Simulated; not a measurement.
One crystal and one scan (scan of one atom of the cell) at two levels, PBEsol (plane waves to 420 eV, PAW, scalar-relativistic) and PBE (plane waves to 420 eV, PAW, scalar-relativistic), each from its own relaxed cell and on its own mesh. The cell shown is that of PBEsol.

Starting cell, TiPbO3 (cubic perovskite):

```xyz
5
Lattice="3.9195 0.0000 0.0000 0.0000 3.9195 0.0000 0.0000 0.0000 3.9195" Properties=species:S:1:pos:R:3 pbc="T T T"
Pb     0.0000     0.0000     0.0000
Ti     1.9598     1.9598     1.9598
O      0.0000     1.9598     1.9598
O      1.9598     1.9598     0.0000
O      1.9598     0.0000     1.9598
```

Scan: atom 5 (O, nearest neighbour Ti at 1.960 Å; its periodic images, 3.9 Å or more away, move with it) is displaced along Cartesian [111], direction (0.577, 0.577, 0.577) in Cartesian axes, by s. The other atoms stay.

Energies are smeared free energies. Spin-orbit coupling is left out, though Pb is heavy. The PAW data are the program's earlier set. This is a high-temperature form of TiPbO3. TiPbO3 is run without spin polarisation. TiPbO3 was relaxed with its symmetry unable to fall. Percentages come from the unrounded values. Both scans cover s from -0.200 to 0.200 Å.

Results of PBEsol:

```
Property                                                                                                                  Result
----------------------------------------------------------------  --------------------------------------------------------------
Lattice constant a (Å)                                                                                                     3.920
Energy at s = 0.200 Å (meV/cell)                                                                                           108.8
Force along the line at s = -0.200 Å (eV/Å)                                                                                1.125
Force constant k = d²E/ds² at s = 0 (finite differences) (eV/Å²)                                                            5.25
Symmetry of the curve                                                                              even: the same for both signs
Shape of the curve                                                a single well with its minimum at or next to zero displacement
```

**Question.** What does PBE give for the same quantities?

**Answer.** 
| quantity | PBE | PBEsol − PBE |
|---|---|---|
| Lattice constant a (Å) | 3.967 | -0.047 (-1.2 %) |
| Energy at s = 0.200 Å (meV/cell) | 96.7 | +12.1 (+13 %) |
| Force along the line at s = -0.200 Å (eV/Å) | 1.003 | +0.122 (+12 %) |
| Force constant k = d²E/ds² at s = 0 (finite differences) (eV/Å²) | 4.64 | +0.61 (+13 %) |

PBEsol gives the higher value for: energy at s = 0.200 Å; force along the line at s = -0.200 Å; force constant k = d²E/ds² at s = 0. PBEsol gives the lower value for: lattice constant a. Both give the same symmetry of the curve: even: the same for both signs. Neither level is exact: the differences show how much the result hangs on the functional.

(For displaced atoms, the force is minus the slope of the energy, and its curvature is a force constant, which sets phonon frequencies.)
